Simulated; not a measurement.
SnO₂ (rutile, P4_2/mnm) under volume change, PBE (plane waves, PAW), shape and atoms relaxed at each volume.

```
V (Å³/atom)  E − E(relaxed) (meV/atom)     P (GPa)  gap on the k-mesh (eV)
-----------  -------------------------  ----------  ----------------------
11.446                            65.1       20.31                    1.68
11.823                            27.0       12.25                    1.31
12.200                             6.3        5.55                    0.98
12.578                             0.0        0.00                    0.68
12.955                             5.6       -4.54                    0.42
13.332                      (withheld)  (withheld)              (withheld)
13.710                      (withheld)  (withheld)              (withheld)
```

Task: Complete the blanks.

Result: 
- 13.710, E − E(relaxed) (meV/atom): 43.4
- 13.710, P (GPa): -11.02
- 13.710, gap on the k-mesh (eV): 0.04
- 13.332, E − E(relaxed) (meV/atom): 20.7
- 13.332, P (GPa): -8.19
- 13.332, gap on the k-mesh (eV): 0.21

Task: What does a third-order Birch–Murnaghan fit give for V₀, B₀ and B′?

Result: V₀ = 12.58 Å³/atom, B₀ = 165 GPa, B′ = 5.7.

The cell was relaxed with PBE under the symmetry of its start. Spin–orbit coupling is left out wherever it is not named.

Potentials: the later of the program's two PAW sets.
